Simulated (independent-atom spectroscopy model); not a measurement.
Angle-resolved photoemission from 15 nm Rh on InP

Simulated: angle-resolved photoelectron peak ratio of a uniform film on a substrate, with effective attenuation lengths from TPP-2M inelastic mean free paths (nominal band gaps) corrected for elastic scattering by the single-scattering albedo, Dirac-Hartree-Slater cross sections, magic-angle geometry in the dipole approximation. Angles are from the surface normal. Film Rh (11.71 g/cm³) on InP (4.81 g/cm³), photon energy 9251.7 eV, peaks Rh 2p3/2 (film) and In 2p3/2 (substrate).

Attenuation lengths: 5.42 nm for the film peak in the film, 4.85 nm for the substrate peak in the film and 8.48 nm in the substrate.

The ratio is R = R∞·[1 − exp(−d/(L_f cos θ))]/exp(−d/(L_s cos θ)), with L_f and L_s the first two lengths and R∞ = 1.506 the ratio of the bulk signals, which holds the third.

```
emission angle (°)  film/substrate ratio
                 0                  31.2
                10                  32.8
                20                  38.4
                30                  51.5
                40                  83.3
                45                   117
                50                   183
```
